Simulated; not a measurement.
Input:

MgSnO3:
```cif
data_MgO3Sn
_chemical_formula_sum 'Mg1 Sn1 O3'
_space_group_name_H-M_alt 'Pm-3m'
_space_group_IT_number 221
_space_group_name_Hall '-P 4 2 3'
_cell_length_a 3.95068
_cell_length_b 3.95068
_cell_length_c 3.95068
_cell_angle_alpha 90.000
_cell_angle_beta 90.000
_cell_angle_gamma 90.000
loop_
_atom_site_label
_atom_site_type_symbol
_atom_site_symmetry_multiplicity
_atom_site_Wyckoff_symbol
_atom_site_fract_x
_atom_site_fract_y
_atom_site_fract_z
_atom_site_occupancy
Mg1 Mg 1 a 0.00000 0.00000 0.00000 1
Sn1 Sn 1 b 0.50000 0.50000 0.50000 1
O1 O 3 c 0.00000 0.50000 0.50000 1
```

This is the LDA-relaxed structure.

Problem. All from LDA in a plane-wave PAW code, unless another level is named. Estimate the Debye temperature from the elastic constants.

Solution. 557 K.

Problem. What about the elastic constants (relaxed ions, GPa)?

Solution. C11 = 344, C12 = 95.9, C44 = 55.2.

Problem. What about the highest zone-centre frequency (without LO–TO term)?

Solution. 803 cm^-1.

The cell is a constructed one: a structure type filled with these elements; neither database checked (COD, Materials Project) lists it. Its standing as an ambient phase is unchecked. The LDA relaxation kept the symmetry of its start. At this level the phase is dynamically unstable (imaginary phonons). Scalar-relativistic: spin–orbit coupling is off unless named, which matters more the heavier the elements.

Potentials: the earlier of the program's two PAW sets. The files were generated under PBE; for other functionals the program regenerates the frozen cores, and for LDA and PBEsol the local potential too.
